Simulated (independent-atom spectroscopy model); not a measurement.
## X-ray reflectivity of InSb / SiO₂

Simulated: specular X-ray reflectivity by Parratt recursion with Névot-Croce roughness and Henke factors; no beam divergence or background; θ is the grazing angle of incidence, not 2θ. Photon energy 8047.8 eV; layers from the top.

| layer | density (g/cm³) | thickness (nm) | roughness of its top (nm) |
| --- | --- | --- | --- |
| InSb | 5.06 | 2.07 | 0.51 |
| SiO₂ | 2.2 | substrate | 0.41 |

```csv
θ (°),log₁₀ R
0.1,-0.03
0.15,-0.05
0.2,-0.09
0.25,-0.88
0.3,-1.29
0.35,-1.55
0.4,-1.75
0.45,-1.91
0.5,-2.05
0.55,-2.18
0.6,-2.30
0.65,-2.41
0.7,-2.51
0.75,-2.62
0.8,-2.72
0.85,-2.82
0.9,-2.91
0.95,-3.01
1,-3.11
1.05,-3.21
1.1,-3.31
1.15,-3.41
1.2,-3.51
1.25,-3.62
1.3,-3.73
1.35,-3.84
1.4,-3.96
1.45,-4.07
1.5,-4.20
1.55,-4.33
1.6,-4.46
1.65,-4.60
1.7,-4.75
1.75,-4.91
1.8,-5.08
1.85,-5.26
1.9,-5.45
1.95,-5.67
2,-5.91
2.05,-6.19
```

The reflectivity stays below one half from 0.25° on. Away from its ends the grid shows no minima deeper than 0.02 in log₁₀ R, and log₁₀ R is -6.2 at 2.05°.
